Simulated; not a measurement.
The lowest calculated structure of Bi and denser ones, each relaxed at zero pressure. Method: r2SCAN (plane waves to 500 eV, PAW, scalar-relativistic).

```json
[
 {"structure": "R-3m, hR2, AFLOW prototype A_hR2_166_c (A7, as in As)", "E − E(first row) (eV/atom)": "0", "V (Å³/atom)": "36.77"},
 {"structure": "P6₃/mmc, hP2, hcp (Mg type)", "E − E(first row) (eV/atom)": "0.26", "V (Å³/atom)": "31.20"},
 {"structure": "P6/mmm, hP3", "E − E(first row) (eV/atom)": "0.25", "V (Å³/atom)": "31.48"},
 {"structure": "Fm-3m, cF4, fcc (Cu type)", "E − E(first row) (eV/atom)": "0.31", "V (Å³/atom)": "31.35"},
 {"structure": "I4₁/amd, tI4, AFLOW prototype A_tI4_141_a (A5, as in Sn)", "E − E(first row) (eV/atom)": "0.09", "V (Å³/atom)": "33.49"},
 {"structure": "P6/mmm, hP1, AFLOW prototype A_hP1_191_a (A_f, as in Sn)", "E − E(first row) (eV/atom)": "0.13", "V (Å³/atom)": "33.20"},
 {"structure": "P6₃/mmc, hP4, AFLOW prototype A_hP4_194_ac (A3', as in La)", "E − E(first row) (eV/atom)": "0.27", "V (Å³/atom)": "31.21"}
]
```

### Question
Estimate from H = E + PV, with the volumes held at these values, the pressure at which each denser structure becomes favourable. Which of these comes first?

### Answer
The enthalpies cross at P = ΔE / (−ΔV); 1 eV/Å³ is 160.2 GPa.
- I4₁/amd, tI4, AFLOW prototype A_tI4_141_a (A5, as in Sn): 0.09 / (36.77 − 33.49) × 160.2 ≈ 4.4 GPa
- P6/mmm, hP1, AFLOW prototype A_hP1_191_a (A_f, as in Sn): 0.13 / (36.77 − 33.20) × 160.2 ≈ 5.8 GPa
- P6₃/mmc, hP2, hcp (Mg type): 0.26 / (36.77 − 31.20) × 160.2 ≈ 7.5 GPa
- P6/mmm, hP3: 0.25 / (36.77 − 31.48) × 160.2 ≈ 7.6 GPa
- P6₃/mmc, hP4, AFLOW prototype A_hP4_194_ac (A3', as in La): 0.27 / (36.77 − 31.21) × 160.2 ≈ 7.8 GPa
- Fm-3m, cF4, fcc (Cu type): 0.31 / (36.77 − 31.35) × 160.2 ≈ 9.2 GPa

First among these: I4₁/amd, tI4, AFLOW prototype A_tI4_141_a (A5, as in Sn), near 4.4 GPa. This leaves out the compression of both phases, so the common tangent of the full E(V) curves can lie elsewhere, the more so the higher the pressure; energy differences of these cells are good to about 0.01 eV/atom.

Probably no minimum, since a slightly shaken restart fell lower: P6/mmm, hP1, AFLOW prototype A_hP1_191_a (A_f, as in Sn) (by 0.06 eV/atom, to Pm-3m). 2 runs with a doubtful electronic state, a coarser numerical grid, an end not at rest or a source that can't be used are left out. 1 generated cell of layers, chains or molecules, poorly bound without dispersion, is left out. Each run could gain symmetry but not lose that of its start, so entries can be saddle points. The A7 structure is that of bismuth at ambient pressure; the others are hypothetical cells (placed on structure types or drawn at random). Bismuth's measured high-pressure phases (monoclinic Bi-II, host-guest Bi-III and bcc) are not among them, so these pressures are not those of its real transitions. Spin-orbit coupling, which is strong in Bi, is left out. Static energies at zero pressure. The runs use different k-meshes, so differences are rounded accordingly. No spin polarisation in the result.
